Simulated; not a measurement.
# Property card for Pd

Pd:
```
CELL_PARAMETERS angstrom
      2.76150     0.00000     0.00000
     -1.38075     2.39153     0.00000
      0.00000     0.00000     9.10367
ATOMIC_POSITIONS crystal
  Pd 0.00000 0.00000 0.00000
  Pd 0.00000 0.00000 0.50000
  Pd 0.33333 0.66667 0.25000
  Pd 0.66667 0.33333 0.75000
```
The run started spin-polarised and ended ferromagnetic.

Space group P6_3/mmc (No. 194), dhcp (α-La type); conventional cell a = b = 2.761 Å, c = 9.104 Å, α = β = 90.00°, γ = 120.00°.

Method: r²SCAN in a plane-wave PAW code. Structure relaxed to zero pressure with the same functional. Other levels are named where they apply.

Cell and energy:

- Volume per atom: 15.03 Å³
- Density: 11.76 g/cm³

Electronic structure:

Electronic character: metallic (no gap)
Density of states at the Fermi level: 1.3 states/eV per atom (mean over ±0.08 eV)

Magnetism:

- Magnetic order: ferromagnetic
- Net moment: 0.43 μB per atom

Mechanics:

- Bulk modulus (Birch–Murnaghan fit) = 181 GPa
- Pressure derivative B′ = 5.6

The first step of the workflow began from a Materials Project structure, measured or hypothetical; the Crystallography Open Database copy checked does not list it. It is not the phase usual at ambient conditions (space group No. 225). The cell was relaxed with r²SCAN under the symmetry of its start; whether a distortion lowers the energy is not shown. Spin order of the final state: ferromagnetic, the only order run, not a proven ground state. Other orbital occupations within this spin state were not tried. Axis ratios of metals converge slowly with the k-mesh, so a and c are less sure than the volume. Scalar-relativistic: spin–orbit coupling is off unless named, which matters more the heavier the elements.

Potentials: the earlier of the program's two PAW sets. The files were generated under PBE; for other functionals the program regenerates the frozen cores, and for LDA and PBEsol the local potential too.
